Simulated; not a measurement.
**AcTe (zincblende structure)**

Computed with an electronic-structure code (plane waves, PAW, 600 eV cutoff): PBE, scalar-relativistic, no spin polarisation, 6×6×6 k-mesh, Gaussian smearing of 0.05 eV; PAW files: the program's generated set soft_2.

```xyz
4
Lattice="0.0000 3.7374 3.7374 3.7374 0.0000 3.7374 7.4748 7.4748 0.0000" Properties=species:S:1:pos:R:3 pbc="T T T"
Ac    0.0000    0.0000    0.0000
Te    1.8687    1.8687    1.8687
Ac    3.7374    3.7374    0.0000
Te    5.6061    5.6061    1.8687
```

The cell came from substitution into a structure type; whether the compound takes it is for experiment to say.

The cell above (space group F-43m at a tolerance of 0.05 Å) comes from a relaxation within its symmetry on a finer mesh. All atoms were then moved at random (spread 0.15 Å) and the cell was relaxed without symmetry at fixed volume.

Problem. What does it relax into?

Solution. Nothing lower is found: the energy ends within 0.1 meV/atom of the undisturbed cell, though at a tolerance of 0.05 Å the end reads as Cc, so the landscape is flat or the relaxation stopped short. The test covers only distortions that fit this cell.

step (a selection, trial steps included), E − E(end) (meV/atom) and a bar:
```
        1       43.4 ##############################
        2       11.4 ########
        3        0.0 
        4        0.0
```

These numbers lack spin–orbit coupling. The k-mesh is coarse, so small energy differences aren't converged.

Wall times with 4 atoms in the input, where recorded: PBE single point, 28 s; PBE fixed-volume relaxation, 7.1 min. They ran on 2 threads (processor not recorded). Launch command: `dft run input.yaml --threads 2 --pin off --max-ram 3072MiB --backend cpu --events-out ev --progress --plain --runs-dir out`. Each time covers all that its run computed. The program was a development build.
